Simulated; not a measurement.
A starting guess for ZrO₂:

```yaml
crystal:
  lattice:
    - [0.00000, 2.53713, 2.53713]
    - [2.53713, 0.00000, 2.53713]
    - [2.53713, 2.53713, 0.00000]
  atoms:
    - { symbol: Zr, position: [0.00000, 0.00000, 0.00000] }
    - { symbol: O, position: [0.25000, 0.25000, 0.25000] }
    - { symbol: O, position: [0.75000, 0.75000, 0.75000] }
```

### Question
What pressure does r²SCAN (plane waves, PAW) find here?

### Answer
2.3 GPa.

### Question
Cell and atoms are relaxed under the start's symmetry. What changes?

### Answer
The volume grows by 0.9 % and the energy changes by -1 meV/atom; space group Fm-3m. Structure at the end of this first relaxation, on an 8×8×8 k-mesh:
```yaml
crystal:
  lattice:
    - [0.00000, 2.54470, 2.54470]
    - [2.54470, 0.00000, 2.54470]
    - [2.54470, 2.54470, 0.00000]
  atoms:
    - { symbol: Zr, position: [0.00000, 0.00000, 0.00000] }
    - { symbol: O, position: [0.25000, 0.25000, 0.25000] }
    - { symbol: O, position: [0.75000, 0.75000, 0.75000] }
```

This is a known high-temperature phase of the composition, computed here at zero pressure and temperature. Symmetry was held in the r²SCAN relaxation; whether a distortion lowers the energy is not shown. No spin polarisation was allowed.

Potentials: the later of the program's two PAW sets.
